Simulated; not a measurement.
Zr₂NO₂:
```
CELL_PARAMETERS angstrom
      3.24807     0.00000     0.00000
     -1.62403     2.81291     0.00000
      0.00000     0.00000    36.00000
ATOMIC_POSITIONS crystal
  O  0.33333 0.66667 0.43574
  Zr 0.66667 0.33333 0.46245
  N  0.00000 0.00000 0.50000
  Zr 0.33333 0.66667 0.53755
  O  0.66667 0.33333 0.56426
```
The layer is periodic in x and y and isolated along z.

In-plane strain on the r²SCAN+D4-relaxed layer, atoms relaxed; plane-wave PAW r²SCAN+D4. Strained cells keep their symmetry and size, so buckling under compression is not allowed; words on stability below refer to the unstrained layer.

| strain x / y (%) | ΔE (meV/atom) | tension xx (N/m) | tension yy (N/m) | thickness (Å) | work function (eV) |
|---|---|---|---|---|---|
| -4 / -4 | (withheld) | (withheld) | (withheld) | (withheld) | (withheld) |
| -2 / -2 | 16.1 | -7.33 | -7.33 | 4.72 | 4.81 |
| -1 / 0 | (withheld) | (withheld) | (withheld) | (withheld) | (withheld) |
| 0 / 0 | 0.0 | 0.00 | 0.00 | 4.63 | 4.58 |
| 1 / 0 | 1.4 | 2.53 | 0.80 | 4.60 | 4.53 |
| 2 / 2 | 14.9 | 6.29 | 6.29 | 4.53 | 4.39 |
| 4 / 4 | 57.1 | 11.45 | 11.45 | 4.44 | 4.17 |

Q: What belongs in the gaps?

A: 
- -1 / 0, ΔE (meV/atom): 1.5
- -1 / 0, tension xx (N/m): -2.57
- -1 / 0, tension yy (N/m): -0.89
- -1 / 0, thickness (Å): 4.65
- -1 / 0, work function (eV): 4.64
- -4 / -4, ΔE (meV/atom): 66.7
- -4 / -4, tension xx (N/m): -15.82
- -4 / -4, tension yy (N/m): -15.82
- -4 / -4, thickness (Å): 4.82
- -4 / -4, work function (eV): 5.08

Space group P-3m1 (M2XT2 MXene (fcc sites)-type). The layer was typed in or built on a layer type; whether it exists free-standing was not checked. The r²SCAN+D4 relaxation kept the symmetry of its start; whether a distortion lowers the energy is not shown. The workflow began spin-polarised and lost its moments. Spin–orbit coupling is left out wherever it is not named.

Potentials: the later of the program's two PAW sets.
